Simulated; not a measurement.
Zn3S4: a first pass over candidate cells

These are results of DFT PBE, scalar-relativistic, plane waves, PAW, not measurements. The screen uses 420 eV, coarse Γ-centred meshes (up to 0.6 Å⁻¹ on the start cell), Gaussian smearing of 0.2 eV, tolerances of 0.08 eV/Å and 0.8 GPa and 16 steps at most, with the symmetry of each start kept. No spin polarisation. Energies are free energies per atom, good to about 0.1 eV/atom between metallic cells, end volumes are rough, and groups of ends are read at 0.1 Å.

The candidates are structure types from databases with the species swapped, cells proposed by chemical analogy and random cells on Wyckoff sites, with guessed sizes.

```csv
#,made from,sites,V start (Å³/atom)
1,proposed by analogy (Cmm2),"Zn 4c, 2b; S 4d, 4e",19.0
2,random sites (P6/mmm),"Zn 3g; S 3f, 1a",21.5
3,random sites (Cmmm),"Zn 4e, 2a; S 4l, 2d, 2b",23.6
4,Zr3S4 cell (Cmmm),"Zn 4f, 2a; S 4h, 4i",18.7
5,random sites (Cmmm),"Zn 4g, 2c; S 8p",21.0
6,Nb3S4 cell (P-3m1),"Zn 2c, 1b; S 2d, 2d",17.2
7,random sites (R-3m),"Zn 6c, 3b; S 9e, 3a",21.4
8,random sites (P6/mmm),"Zn 1b, 2e; S 4h",22.5
9,random sites (P6mm),"Zn 3c; S 3c, 1a",24.5
10,proposed by analogy (Fd-3m),"Zn 8a, 16d; S 32e",18.8
11,Lu3S4 cell (I4/mmm),"Zn 4d, 2b; S 4c, 4e",18.2
12,random sites (P31m),"Zn 3c; S 3c, 1a",23.3
13,random sites (P6/mmm),"Zn 2c, 1b; S 3g, 1a",19.3
14,Ge3As4 cell (P-43m),Zn 3d; S 4e,21.0
15,random sites (F-43m),"Zn 4b, 4a, 4d; S 16e",19.3
16,random sites (P4/mmm),"Zn 2e, 1d; S 2h, 2g",22.2
17,random sites (Cmmm),"Zn 4i, 2c; S 2a, 4k, 2d",24.1
18,random sites (Pm-3m),"Zn 3d; S 3c, 1a",18.9
19,Zr3Se4 cell (Cmmm),"Zn 4e, 2d; S 4j, 4g",19.2
20,proposed by analogy (I-4m2),"Zn 4e, 2a; S 4f, 4f",19.9
21,random sites (F-43m),"Zn 4c, 4d, 4b; S 16e",19.2
22,proposed by analogy (P-4m2),"Zn 2f, 1d; S 2g, 2g",19.3
23,proposed by analogy (P-43m),Zn 3c; S 4e,19.0
24,random sites (Pm-3m),"Zn 3d; S 3c, 1b",23.0
```

Problem. Which candidates end lowest after the short relaxation, and how do the others rank?

Solution. The lowest end has space group I-4m2 (No. 119) and 21.7 Å³/atom; only candidate 20 reaches it. The lowest start before relaxing, candidate 20, is that one.

| # | E start (eV/atom) | E end (eV/atom) | end group | V end (Å³/atom) | finished | same end as |
| --- | --- | --- | --- | --- | --- | --- |
| 20 | 0.04 | 0.00 | I-4m2 | 21.7 | yes | - |
| 1 | 0.30 | 0.15 | Cmm2 | 23.8 | yes | - |
| 14 | 0.21 | 0.17 | P-43m | 21.1 | yes | - |
| 23 | 0.26 | 0.17 | P-43m | 21.1 | yes | 14 |
| 22 | 0.29 | 0.17 | P-4m2 | 19.7 | yes | - |
| 10 | 0.22 | 0.21 | Fd-3m | 18.9 | yes | - |
| 19 | 0.39 | 0.32 | Cmmm | 18.0 | yes | - |
| 4 | 0.35 | 0.32 | Cmmm | 18.1 | yes | 19 |
| 6 | 0.52 | 0.33 | P-3m1 | 21.5 | yes | - |
| 12 | 1.28 | 0.35 | P31m | 24.5 | yes | - |
| 11 | 0.37 | 0.36 | I4/mmm | 18.2 | yes | - |
| 18 | 0.39 | 0.38 | Pm-3m | 17.8 | yes | - |
| 7 | 1.21 | 0.47 | R-3m | 19.9 | yes | - |
| 13 | 0.93 | 0.74 | P6/mmm | 18.0 | yes | - |
| 24 | 0.91 | 0.76 | Pm-3m | 18.4 | yes | - |
| 5 | 8.50 | 0.77 | Cmmm | 23.9 | stopped early | - |
| 9 | 1.17 | 0.83 | P6mm | 18.1 | yes | - |
| 16 | 1.08 | 0.90 | P4/mmm | 25.5 | yes | - |
| 2 | 1.42 | 0.91 | P6/mmm | 18.3 | yes | - |
| 17 | 1.59 | 0.98 | Cmmm | 23.6 | yes | - |
| 8 | 1.07 | 0.99 | P6/mmm | 24.7 | yes | - |
| 3 | 1.37 | 0.99 | Cmmm | 22.9 | yes | - |
| 21 | 2.17 | 1.36 | F-43m | 25.3 | yes | - |
| 15 | 1.61 | 1.36 | F-43m | 25.5 | yes | 21 |

Energies count from the lowest end; groups are read at 0.1 Å. Cells stopped early, at the step cap or the time limit, are upper bounds. Ends are matched loosely, so a merged end can be a slightly distorted copy, and ends listed apart can be strained forms of one structure.

Weakly bound directions are ill-defined at this level, which has no dispersion term (Cmm2, P-4m2), and this can change margins and order among such cells. The runs shown took about 18 CPU minutes on Arm Neoverse V1, a shared host. Some types were kept out of the candidates beforehand, so the set may lack a known form.
